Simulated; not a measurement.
**ScGa₃ and its competing phases**

Theory: DFT PBE, scalar-relativistic, plane waves, PAW. All cells share a 420 eV cutoff and Γ-centred k meshes spaced at most about 0.3 Å⁻¹ (about 0.25 or finer for metals, 2π included). No spin polarisation.

The zero of energy is the elements' standard structures at the same level; no fitted shifts are applied.

Temperature and zero-point effects are left out.

The competitors are the elements and 7 reference phases of this chemical system (from databases or known types: Sc3Ga, Sc3Ga2, Sc3Ga5, Sc5Ga3, ScGa, ScGa2, ScGa3), relaxed at the same level; other known phases may be missing.

The candidate was reached from: random cell.

```xyz
4
Lattice="3.8832 0.0000 0.0000 -1.9416 3.3630 0.0000 0.0000 0.0000 6.3315" Properties=species:S:1:pos:R:3 pbc="T T T"
Sc    0.0000    0.0000    0.0000
Ga    0.0000    0.0000    3.1658
Ga    0.0000    2.2420    1.8177
Ga    0.0000    2.2420    4.5138
```

Task: Is it stable, and against what?

Result: Not the lowest form: another structure of the same formula lies lower. Its formation energy is -0.207 eV/atom. The lowest competing phase at this composition is this:

```
phase      space group  source  share of atoms  ΔE_f (eV/atom)
ScGa3  Pm-3m (No. 221)     COD          1.0000          -0.498
```

The candidate lies 0.29 eV/atom above this phase. The candidate matches no cell in the subsets of the Crystallography Open Database and the Materials Project at hand. The margin is far too high for a likely synthesis.
